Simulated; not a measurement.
TlCl:
```cif
data_ClTl
_chemical_formula_sum 'Tl1 Cl1'
_space_group_name_H-M_alt 'Pm-3m'
_space_group_IT_number 221
_space_group_name_Hall '-P 4 2 3'
_cell_length_a 3.83042
_cell_length_b 3.83042
_cell_length_c 3.83042
_cell_angle_alpha 90.000
_cell_angle_beta 90.000
_cell_angle_gamma 90.000
loop_
_atom_site_label
_atom_site_type_symbol
_atom_site_symmetry_multiplicity
_atom_site_Wyckoff_symbol
_atom_site_fract_x
_atom_site_fract_y
_atom_site_fract_z
_atom_site_occupancy
Tl1 Tl 1 a 0.00000 0.00000 0.00000 1
Cl1 Cl 1 b 0.50000 0.50000 0.50000 1
```

Relaxed with r²SCAN+D4.

Q: Give the optical modes at the zone centre with their infrared and Raman activity from DFPT, plane-wave PAW r²SCAN+D4.

A: Transverse frequencies, without the LO–TO term; a row sums one degenerate level.

```json
[
 {"ω (cm⁻¹)": "50", "degeneracy": "3", "IR ((D/Å)²/amu)": "9.48", "Raman (Å⁴/amu)": "0", "activity": "IR", "symmetry": "T1u"}
]
```

Q: How high does the top mode go among those that the LO–TO term moves?

A: 163 cm⁻¹ for q along x.

Symmetry was held in the r²SCAN+D4 relaxation; phonons on a q-mesh show no instability. Spin–orbit coupling is left out wherever it is not named.

Potentials: the later of the program's two PAW sets.
